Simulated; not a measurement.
**From the elastic tensor of Pt3Rh at 15 GPa (stress–strain coefficients) to moduli and sound speeds**

These are results of DFT PBEsol, scalar-relativistic, plane waves, PAW, not measurements. Cutoff 420 eV, 12×12×12 k-points (Γ-centred), Fermi-Dirac smearing of 0.15 eV. No spin polarisation.

The structure is cubic, space group Pm-3m (No. 221). Conventional cell: a = 3.828 Å, b = 3.828 Å, c = 3.828 Å, α = 90.00°, β = 90.00°, γ = 90.00°. Around Rh (site symmetry m-3m) lie 12 Pt at 2.71 Å. Pt (site symmetry 4/mmm) has 4 Rh at 2.71 Å and 8 Pt at 2.71 Å as nearest neighbours.

In a metal, frequencies and elastic constants depend on the k mesh and the smearing, soft modes and shear constants most. Spin–orbit coupling is left out, which can shift energies with elements as heavy as these. Other phases may be more stable at this pressure.

Relaxed-ion constants (GPa, on the Cartesian axes of the calculation):
```
480.8 302.4 302.4   0.0   0.0   0.0
302.4 480.8 302.4   0.0   0.0   0.0
302.4 302.4 480.8   0.0   0.0   0.0
  0.0   0.0   0.0 153.8   0.0   0.0
  0.0   0.0   0.0   0.0 153.8   0.0
  0.0   0.0   0.0   0.0   0.0 153.8
```

Density 20.372 g/cm³; 4 atoms in 56.09 Å³.

The values that follow are for a polycrystal of randomly turned grains, by Hill's mean where one number stands.

With S = C⁻¹: B_V = (C11+C22+C33+2(C12+C13+C23))/9, G_V = (C11+C22+C33−C12−C13−C23+3(C44+C55+C66))/15, 1/B_R = S11+S22+S33+2(S12+S13+S23), 15/G_R = 4(S11+S22+S33−S12−S13−S23)+3(S44+S55+S66); Hill is their mean. Then v_l = √((B+4G/3)/ρ), v_t = √(G/ρ), v_m = [(2/v_t³+1/v_l³)/3]^(−1/3) and Θ = (ħ/k_B)·v_m·(6π²n/V)^(1/3) for n atoms in the volume V; E = 9BG/(3B+G), ν = (3B−2G)/(2(3B+G)) and A^U = 5G_V/G_R + B_V/B_R − 6.

* Bulk modulus, Voigt / Reuss / Hill: 361.9 / 361.9 / 361.9 GPa
* Shear modulus, Voigt / Reuss / Hill: 128.0 / 119.3 / 123.6 GPa
* Young's modulus: 333 GPa
* Poisson ratio: 0.347
* Pugh ratio B/G: 2.93
* Universal anisotropy index: 0.37
* Longitudinal and transverse sound speeds: 5085 and 2463 m/s
* Debye temperature from the mean sound speed: 342 K

Whether Pt3Rh exists in this form wasn't checked.

Cost: 1 run of about 2 core-minutes, on Intel Xeon Platinum 8375C (Ice Lake) (shared hosts).